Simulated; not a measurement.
Mn (fcc (Cu type), Fm-3m), a = 3.460 Å, b = 3.460 Å, c = 3.460 Å, α = 90.00°, β = 90.00°, γ = 90.00°; the cell used has 1 atom.

Relaxed with PBEsol in a plane-wave PAW code. Indices refer to the conventional cell of Fm-3m, a = b = c = 3.4602 Å, α = β = γ = 90.00°.

Problem. Simulate the powder diffraction pattern (Cu Kα, λ = 1.54184 Å; lines above 1 %) up to 2θ = 90°.

Solution. Simulated powder pattern, Cu Kα, λ = 1.54184 Å (kinematic, ideal powder, no thermal factors, no anomalous dispersion; the 30 strongest lines at most, above 1 %, up to 2θ = 90°):

| 2θ (°) | d (Å) | I/Imax (%) | hkl |
|---|---|---|---|
| 45.40 | 1.998 | 100 | (111) |
| 52.92 | 1.730 | 46 | (200) |
| 78.12 | 1.223 | 25 | (220) |

This is a known high-temperature phase of the composition, computed here at zero pressure and temperature. Symmetry was held in the PBEsol relaxation; whether a distortion lowers the energy is not shown. The workflow began spin-polarised and lost its moments.

Potentials: the later of the program's two PAW sets.
